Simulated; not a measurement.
Simulated powder pattern, Cu Kα, λ = 1.54184 Å (kinematic, ideal powder, no thermal factors, no anomalous dispersion; the 30 strongest lines at most, above 1 %, up to 2θ = 90°):

| 2θ (°) | I/Imax (%) |
|---|---|
| 26.59 | 100 |
| 34.24 | 60 |
| 37.96 | 11 |
| 39.30 | 14 |
| 42.65 | 4.8 |
| 52.04 | 68 |
| 54.77 | 19 |
| 58.77 | 9.8 |
| 61.90 | 11 |
| 65.63 | 14 |
| 66.20 | 24 |
| 69.47 | 1.0 |
| 72.13 | 4.0 |
| 75.29 | 1.1 |
| 78.93 | 7.3 |
| 81.16 | 3.9 |
| 84.53 | 9.3 |
| 87.25 | 4.6 |

The pattern belongs to a structure relaxed with the unnamed program at the HSE06 level (PAW).

The compound is ZnF2.

**Question.** Give the crystal system and the lattice parameters.

**Answer.** tetragonal, P4_2/mnm; a = 4.741 Å, c = 3.142 Å.

The cell was relaxed with HSE06 under the symmetry of its start.

Potentials: the later of the program's two PAW sets.
